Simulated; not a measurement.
K$_{2}$MgF$_{4}$ in space group I4/mmm (No. 139; K on 4e, Mg on 2a, F on 4c, F on 4e) under volume change, DFT-r²SCAN with PAW potentials, shape and atoms relaxed at each volume.

```json
[
 {"V (Å³/atom)": "13.376", "E − E(relaxed) (meV/atom)": "24.2", "P (GPa)": "6.44", "gap on the k-mesh (eV)": "8.13"},
 {"V (Å³/atom)": "13.817", "E − E(relaxed) (meV/atom)": "___", "P (GPa)": "___", "gap on the k-mesh (eV)": "___"},
 {"V (Å³/atom)": "14.258", "E − E(relaxed) (meV/atom)": "2.4", "P (GPa)": "1.77", "gap on the k-mesh (eV)": "7.70"},
 {"V (Å³/atom)": "14.699", "E − E(relaxed) (meV/atom)": "0.0", "P (GPa)": "0.00", "gap on the k-mesh (eV)": "7.50"},
 {"V (Å³/atom)": "15.140", "E − E(relaxed) (meV/atom)": "___", "P (GPa)": "___", "gap on the k-mesh (eV)": "___"},
 {"V (Å³/atom)": "15.581", "E − E(relaxed) (meV/atom)": "7.7", "P (GPa)": "-2.61", "gap on the k-mesh (eV)": "7.14"},
 {"V (Å³/atom)": "16.022", "E − E(relaxed) (meV/atom)": "16.2", "P (GPa)": "-3.50", "gap on the k-mesh (eV)": "6.97"}
]
```

Problem. Fill in the missing entries.

Solution. 
- 15.140, E − E(relaxed) (meV/atom): 2.1
- 15.140, P (GPa): -1.45
- 15.140, gap on the k-mesh (eV): 7.31
- 13.817, E − E(relaxed) (meV/atom): 10.0
- 13.817, P (GPa): 3.89
- 13.817, gap on the k-mesh (eV): 7.91

Problem. What does a third-order Birch–Murnaghan fit give for V₀, B₀ and B′?

Solution. V₀ = 14.70 Å³/atom, B₀ = 52.4 GPa, B′ = 5.7.

Problem. How does the gap respond to pressure near equilibrium?

Solution. dE_g/d ln V ≈ -6.4 eV, so dE_g/dP = −(dE_g/d ln V)/B₀ ≈ 120 meV/GPa (for the gap sampled on this mesh).

The first step of the workflow began from a Materials Project structure, measured or hypothetical; the Crystallography Open Database copy checked does not list it. Its standing as an ambient phase is unchecked. The cell was relaxed with r²SCAN under the symmetry of its start; whether a distortion lowers the energy is not shown.

Potentials: the later of the program's two PAW sets.
